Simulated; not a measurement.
Input file for the program:

Input:
```yaml
crystal:
  lattice:
    - [-1.8697994729, 1.8697994729, 4.7300776042]
    - [1.8697994729, -1.8697994729, 4.7300776042]
    - [1.8697994729, 1.8697994729, -4.7300776042]
  atoms:
    - { symbol: Ti, position: [0.0, 0.0, 0.0] }
    - { symbol: Ti, position: [0.75, 0.25, 0.5] }
    - { symbol: O, position: [0.957923024, 0.457923024, 0.5] }
    - { symbol: O, position: [0.207923024, 0.207923024, 0.0] }
    - { symbol: O, position: [0.792076976, 0.792076976, 0.0] }
    - { symbol: O, position: [0.542076976, 0.042076976, 0.5] }
kpoints:
  mp_grid: { grid: [10, 10, 10] }
basis: { xc_grid: 2 }
hamiltonian:
  xc: lda
  pseudopotentials: { paw: { folder: ./paw }, kind: paw }
scf:
  occupations: { method: gaussian, width: 0.01 }
relax:
  f_tol: 0.002
  max_steps: 60
  cell: { stress_tol: 0.03 }
output: { eigenvalues: true }
```

Output (shortened):

```
basis.fft_grid_basis auto: the FFT boxes are laid along the combinations [[1, 0, 1], [0, 1, 1], [0, 0, 1]] of the cell's own vectors, 3.740, 3.740 and 5.419 Å …
Pseudopotential: Ti, paw, valence charge 12
Pseudopotential: O, paw, valence charge 6
Functional definition: SPW92
Crystal: 6 atoms, lattice volume = 66.148 Å³
Basis set: ecut = 420 eV, 1283 PW (Γ), FFT grids on a1+a3, a2+a3, a3, exchange–correlation on 50×50×80 points (8 copies of the dense FFT grid, shifted against one another)
Bands: 30, of which v1, the nominal top of the filled ones, is band 24 counted from 1 (23 counted from 0)
Symmetry: 16 space group operations
Space group: I41/amd (ITA 141), of the structure as read, at distance tolerance 4.0e-5 Å
k-points: 102 of 1000
SCF iter   1: F=—  HF=-7131.065594 eV  |F-HF|=—  |Δ(HF+E_count)|=         —  Δρ=5.65e-2  dr2=2.29e0  ethr=3.10e-3  ⟨swp⟩=5.7  Hψ=11141  notcnv=0
preconditioner: auto → none
SCF iter   2: F=—  HF=-7130.479829 eV  |F-HF|=—  |Δ(HF+E_count)|=   5.86e-1  Δρ=2.45e-2  dr2=2.01e-1  ethr=3.10e-3  ⟨swp⟩=2.0  Hψ=5813  notcnv=0  defer=168
SCF iter   3: F=—  HF=-7130.483819 eV  |F-HF|=—  |Δ(HF+E_count)|=   3.99e-3  Δρ=6.86e-3  dr2=2.41e-2  ethr=4.19e-4  ⟨swp⟩=3.0  Hψ=4971  notcnv=0  defer=168
SCF iter   4: F=—  HF=-7130.487276 eV  |F-HF|=—  |Δ(HF+E_count)|=   3.46e-3  Δρ=7.39e-4  dr2=2.07e-4  ethr=5.02e-5  ⟨swp⟩=2.0  Hψ=4747  notcnv=0  defer=168
SCF iter   5: F=—  HF=-7130.487345 eV  |F-HF|=—  |Δ(HF+E_count)|=   6.88e-5  Δρ=1.23e-4  dr2=5.89e-6  ethr=4.31e-7  ⟨swp⟩=2.5  Hψ=5039  notcnv=0  defer=168
SCF iter   6: F=—  HF=-7130.487350 eV  |F-HF|=—  |Δ(HF+E_count)|=   5.13e-6  Δρ=1.66e-5  dr2=6.92e-8  ethr=2.08e-10  ⟨swp⟩=8.6  Hψ=14659  notcnv=0
SCF iter   7: F=-7130.487350 eV  HF=-7130.487350 eV  |F-HF|=5.78e-10  |Δ(HF+E_count)|=   1.56e-8  Δρ=1.18e-6  dr2=5.69e-10  ethr=1.44e-10  ⟨swp⟩=2.0  Hψ=10157  notcnv=0
SCF 1 converged in 7 iterations: F = -7130.487350 eV  dr2 = 5.69e-10
relax step   1: F+E_penalty+E_count = -7130.48735005 eV  Δ(F+E_penalty+E_count) = +0.000e0 eV  max|allowed force component| = 2.290e-4 eV/Å  Δτ_max = 0.0000 Å  P = -0.003 GPa  Ω = 66.148 Å³  (7 SCF iters, dr2 threshold 1.00e-7 eV, accepted)
Crystal: 6 atoms, lattice volume = 66.148 Å³
iter 1 solved again at ethr=8.52e-8 eV; its pass at ethr=3.10e-3 eV (dr2=4.09e-5 eV) is discarded
SCF iter   1: F=—  HF=-7130.487351 eV  |F-HF|=—  |Δ(HF+E_count)|=         —  Δρ=2.13e-6  dr2=2.22e-9  ethr=8.52e-8  ⟨swp⟩=3.6  Hψ=19873  notcnv=0
preconditioner: auto → none
SCF iter   2: F=—  HF=-7130.487350 eV  |F-HF|=—  |Δ(HF+E_count)|=   6.84e-7  Δρ=3.72e-6  dr2=8.29e-9  ethr=4.63e-12  ⟨swp⟩=3.6  Hψ=7381  notcnv=0
SCF iter   3: F=—  HF=-7130.487350 eV  |F-HF|=—  |Δ(HF+E_count)|=   1.52e-9  Δρ=6.75e-7  dr2=2.14e-10  ethr=4.63e-12  ⟨swp⟩=2.0  Hψ=4692  notcnv=0
SCF iter   4: F=-7130.487350 eV  HF=-7130.487350 eV  |F-HF|=1.18e-11  |Δ(HF+E_count)|=  5.46e-11  Δρ=1.64e-7  dr2=1.20e-11  ethr=1.00e-12  ⟨swp⟩=4.1  Hψ=14327  notcnv=0
SCF 2 converged in 4 iterations: F = -7130.487350 eV  dr2 = 1.20e-11
relax step   2: F+E_penalty+E_count = -7130.48735005 eV  Δ(F+E_penalty+E_count) = -3.520e-10 eV  max|allowed force component| = 2.309e-4 eV/Å  Δτ_max = 0.0000 Å  P = -0.003 GPa  Ω = 66.148 Å³  stress off target by 2.00e-2 GPa  SCF on the basis re-selected at …
basis re-selected at this cell: Δ(F+E_penalty+E_count) = -3.520e-10 eV, ΔP = +0.000 GPa vs the last step
the relaxation is at rest under the 16 symmetry operations that the run kept from its start: a minimum is not shown …
SCF converged after 4 iterations
Stability not checked: this state was not tested for a lower state beside it, because too few of the mixer's solves of this state at the end of the SCF gave a …
Free energy (F): -7130.487350 eV
Harris-Foulkes:  -7130.487350 eV  (|F-HF|=1.18e-11)
Internal energy: -7130.487350 eV  (E = F + TS)
E sigma→0 (E₀):  -7130.487350 eV
Fermi energy:    8.316345 eV
--- Per-component energies (eV) ---
  E_band       = -450.543641
  E_kinetic    = 1230.866133
  E_local      = -3639.088262  (includes V_loc(G=0)·N_el)
  E_nonlocal   = 340.580456
  E_hartree    = 1395.947468
  E_xc         = -513.545674
  E_vxc        = -654.366368  (∫ρ·V_xc dr)
  E_paw        = -2590.420508  (= ΣΔE_a)
  E_vpaw       = -520.433766  (= ΣTr[D̂ρ^β])
  E_aug_tail   = 0.003027  (compensation charges beyond the density's cutoff)
  E_ewald      = -3355.869577
  E_core_change = 1.039587  (= ΣΔE_core)
  E_smearing   =  0.000000  (= −TS)
  E_closure    = 0.000000  (closes the sum)
  Σ components = -7130.487350   (vs F -7130.487350, Δ=0.00e0)
  [band-id]    e_kinetic+e_local+e_nonlocal+2·e_hartree+e_vxc+e_vpaw+e_augmentation_tail = -450.543844   (vs E_band -450.543641, Δ=-2.02e-4)
--- Forces (eV/Å), atoms counted from 1 ---
  atom   1  Ti     0.00000000     0.00000000     0.00000000
  atom   2  Ti     0.00000000     0.00000000     0.00000000
  atom   3  O      0.00000000     0.00000000    -0.00023089
  atom   4  O      0.00000000     0.00000000    -0.00023089
  atom   5  O      0.00000000     0.00000000     0.00023089
  atom   6  O      0.00000000     0.00000000     0.00023089
  max |Σ_I F_I| component: 1.29e-18 eV/Å
--- Stress (GPa, compression-positive) ---
        0.004990       0.000000       0.000000
        0.000000       0.004990       0.000000
        0.000000       0.000000      -0.019992
  P = ⅓ Tr σ = -0.0033 GPa (-0.033 kbar)
--- Band table (eV; the first three rows and the last of 102) ---
  k-point 0: bands = ["-48.3333", "-48.2590", "-25.1924", "-24.9191", "-24.9191", "-24.8361", "-24.8361", "-24.7283", "-10.2121", "-9.1389", "-8.9454", "-8.6098", "3.1714", "3.3513", "3.3513", "3.6916", "5.0990", "5.0990", "5.2113", "6.4903", "6.5136", …
  k-point 1: bands = ["-48.3310", "-48.2604", "-25.1911", "-24.9405", "-24.9263", "-24.8482", "-24.8361", "-24.7244", "-10.1060", "-9.0707", "-8.8985", "-8.5744", "3.1318", "3.1443", "3.2292", "3.6960", "4.8886", "5.2089", "5.3252", "6.2552", "6.2696", …
  k-point 2: bands = ["-48.3246", "-48.2646", "-25.1877", "-24.9918", "-24.9443", "-24.8798", "-24.8333", "-24.7213", "-9.8132", "-8.8972", "-8.7704", "-8.4829", "2.7244", "2.9577", "3.0573", "3.7768", "4.4591", "5.0503", "5.1702", "5.5178", "5.6952", …
  k-point 101: bands = ["-48.2963", "-48.2963", "-24.9648", "-24.9648", "-24.9471", "-24.9471", "-24.8076", "-24.8076", "-9.5702", "-9.5702", "-8.9120", "-8.9120", "3.4437", "3.4437", "3.4447", "3.4447", "5.1052", "5.1052", "5.8836", "5.8836", "5.9901", …
--- Relaxed structure (1 steps of the walk, 1 accepted, 1 SCFs on fresh bases) ---
  F+E_penalty+E_count = -7130.48735005 eV   max|allowed force component| = 2.309e-4 eV/Å   (the final SCF, on the basis selected at the relaxed cell)
  cell:  # Å, volume = 66.1482 Å³
    - [-1.8697994729, 1.8697994729, 4.7300776042]
    - [1.8697994729, -1.8697994729, 4.7300776042]
    - [1.8697994729, 1.8697994729, -4.7300776042]
  atoms:
    - { symbol: Ti, position: [0.0, 0.0, 0.0] }
    - { symbol: Ti, position: [0.75, 0.25, 0.5] }
    - { symbol: O, position: [0.9579230240000001, 0.457923024, 0.5] }
    - { symbol: O, position: [0.20792302399999998, 0.20792302399999998, 0.0] }
    - { symbol: O, position: [0.7920769759999999, 0.7920769759999999, 0.0] }
    - { symbol: O, position: [0.542076976, 0.04207697600000004, 0.5] }
```

Cost: around 13 core-seconds (rough) on shared cores.

Space group I4_1/amd (anatase). The cell was relaxed with LDA under the symmetry of its start. No spin polarisation was allowed.

Potentials: the earlier of the program's two PAW sets. The files were generated under PBE; for other functionals the program regenerates the frozen cores, and for LDA and PBEsol the local potential too.

The program is a plane-wave DFT code.
